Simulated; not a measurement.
CsPbBr$_{3}$ in space group Pnma (No. 62; Cs on 4c, Pb on 4a, Br on 4c, Br on 8d) under volume change, the unnamed program at the PBEsol level (PAW), shape and atoms relaxed at each volume.

| V (Å³/atom) | E − E(relaxed) (meV/atom) | P (GPa) | gap on the k-mesh (eV) |
|---|---|---|---|
| 35.467 | 18.2 | 1.68 | 1.84 |
| 36.636 | 8.1 | 1.10 | 1.82 |
| 37.806 | 2.0 | 0.55 | 1.82 |
| 38.975 | 0.0 | 0.00 | 1.85 |
| 40.144 | 2.0 | -0.53 | 1.88 |
| 41.313 | 7.5 | -0.97 | 1.92 |
| 42.483 | 16.0 | -1.36 | 1.95 |

Problem. What does a third-order Birch–Murnaghan fit give for V₀, B₀ and B′?

Solution. V₀ = 38.96 Å³/atom, B₀ = 17.1 GPa, B′ = 1.4.

The PBEsol relaxation kept the symmetry of its start. Spin–orbit coupling is left out wherever it is not named.

Potentials: the later of the program's two PAW sets.
